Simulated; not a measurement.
antifluorite-structured Pa2Te

Level of theory: DFT, PBEsol, scalar-relativistic, collinear spin; plane waves to 420 eV with PAW datasets, Γ-centred 8×8×8 mesh, 0.05 eV Gaussian smearing. The datasets are the program's generated set soft_2.

```cif
data_structure
_symmetry_space_group_name_H-M 'Fm-3m'
_symmetry_Int_Tables_number 225
_cell_length_a 7.0139
_cell_length_b 7.0139
_cell_length_c 7.0139
_cell_angle_alpha 90.000
_cell_angle_beta 90.000
_cell_angle_gamma 90.000
_cell_volume 345.04
loop_
_atom_site_label
_atom_site_type_symbol
_atom_site_symmetry_multiplicity
_atom_site_Wyckoff_symbol
_atom_site_fract_x
_atom_site_fract_y
_atom_site_fract_z
_atom_site_occupancy
Pa1 Pa 8 c 0.25000 0.75000 0.75000 1
Te1 Te 4 a 0.00000 0.00000 0.00000 1
```

The start was a prototype's sites filled with these elements, not a measured cell.

Magnetic state: non-magnetic, site spin moments none.

**Question.** Which orbitals carry the states at the Fermi level, and how many states are there?

**Answer.** Within 0.1 eV of it: Pa 5f 75 %, Pa 6d 20 % (shares among the projected shells). The Fermi level sits on a steep edge: the density of states is 2.9, 11.1 and 13.8 states/eV per cell at −0.1, 0 and +0.1 eV.

Density of states (tetrahedra, averaged over 0.3 eV; states/eV per cell of 3 atoms; energy in eV from the Fermi level):

```csv
E (eV),DOS
-6.10,0.0
-5.80,0.6
-5.50,1.7
-5.20,2.2
-4.90,3.0
-4.60,3.6
-4.30,4.8
-4.00,2.8
-3.70,1.3
-3.40,0.0
-3.10,0.0
-2.80,0.0
-2.50,0.0
-2.20,0.0
-1.90,0.3
-1.60,1.6
-1.30,5.0
-1.00,3.3
-0.70,4.9
-0.40,6.7
-0.10,7.1
0.20,16.1
0.50,20.9
0.80,20.5
1.10,9.7
1.40,12.2
1.70,4.3
2.00,4.9
2.30,5.1
2.60,3.0
2.90,3.9
3.20,4.6
3.50,3.4
3.80,2.9
4.10,2.2
4.40,2.3
4.70,2.5
5.00,2.0
5.30,2.3
5.60,2.2
5.90,2.3
```

These numbers lack spin–orbit coupling. The starting moments died out; a magnetic state reached from other starts isn't excluded.

Timing: the run behind this (3 atoms in its input, 3 SCF iterations) needed 25 s (wall time) on 4 threads (processor not recorded). The program was a development build.
